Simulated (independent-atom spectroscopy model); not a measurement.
Electron backscattering and penetration of Na₂AlZnF₇

Material: Na₂AlZnF₇, density 3.255 g/cm³ (from a DFT-relaxed cell). Simulated by single-scattering Monte Carlo in a thick homogeneous target (6000 tracks per energy, so values carry statistical noise): Dirac partial-wave elastic cross sections of free atoms and continuous slowing down by the Joy-Luo formula, without straggling or secondary electrons. Tracks are followed down to 3 % of the beam energy or 100 eV, whichever is larger.

Beam tilt 45° from the normal.

```csv
beam (keV),backscatter coefficient,mean exit energy / beam energy,depth holding 99 % of tracks (nm),median deposition depth (nm),radius holding 90 % of exits (nm)
3,0.27,0.65,110,32,72
10,0.28,0.66,770,240,530
15,0.28,0.66,1600,480,1100
```

Run: 0.47 s of CPU time on 1 thread of Intel(R) Xeon(R) Processor @ 2.60GHz (shared host), peak memory 0.87 GiB.
